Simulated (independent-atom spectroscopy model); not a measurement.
Angle-resolved photoemission from 0.41 nm CuO on Al₂O₃

Model calculation of the angle-resolved photoelectron peak ratio of a uniform film on a substrate, with effective attenuation lengths from TPP-2M inelastic mean free paths (nominal band gaps) corrected for elastic scattering by the single-scattering albedo, Dirac-Hartree-Slater cross sections, magic-angle geometry in the dipole approximation. Angles are from the surface normal. Film CuO (6.02 g/cm³) on Al₂O₃ (3.95 g/cm³), photon energy 1253.6 eV, peaks Cu 2p3/2 (film) and Al 2s (substrate).

Attenuation lengths: 0.634 nm for the film peak in the film, 1.74 nm for the substrate peak in the film and 2.39 nm in the substrate.

The ratio is R = R∞·[1 − exp(−d/(L_f cos θ))]/exp(−d/(L_s cos θ)), with L_f and L_s the first two lengths and R∞ = 6.007 the ratio of the bulk signals, which holds the third.

| emission angle (°) | film/substrate ratio |
| --- | --- |
| 0 | 3.62 |
| 10 | 3.68 |
| 20 | 3.84 |
| 30 | 4.15 |
| 40 | 4.66 |
| 45 | 5.03 |
| 50 | 5.50 |
| 55 | 6.13 |
